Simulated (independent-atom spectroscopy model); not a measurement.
# RbLuS₂: photoelectron survey

Material: RbLuS₂, density 5.133 g/cm³ (from a cell in the Crystallography Open Database). Simulated without chemical shifts from Dirac-Slater cross sections, dipole angular factors and TPP-2M paths; analyser transmission is flat. The TPP-2M gap parameter is set to 0, which shortens the paths if the solid is an insulator. Listed are full shells bound by more than 14 eV, with kinetic energy above 150 eV and area above 1 % of the strongest (a doublet is listed only if both partners pass the cuts on binding and kinetic energy, and then whole if its stronger partner passes 1 %); Auger lines and the 2s levels of N, O and F are left out, and shallow levels are bands in real solids.

Conditions: photon energy 1486.7 eV, 90° between source and analyser.

```csv
binding energy (eV),assignment,relative intensity
15.3,Rb 4p3/2,5.7
16.3,Rb 4p1/2,3.0
26.7,Lu 5p3/2,8.9
30.5,Rb 4s,3.7
33.6,Lu 5p1/2,4.2
57.3,Lu 5s,4.6
112.0,Rb 3d5/2,29.9
113.0,Rb 3d3/2,20.6
162.5,S 2p3/2,25.8
163.6,S 2p1/2,13.2
196.3,Lu 4d5/2,100.0
206.1,Lu 4d3/2,68.5
230.9,S 2s,37.8
239.1,Rb 3p3/2,49.1
248.7,Rb 3p1/2,25.2
326.7,Rb 3s,22.1
359.2,Lu 4p3/2,53.6
412.4,Lu 4p1/2,22.1
506.8,Lu 4s,18.8
```
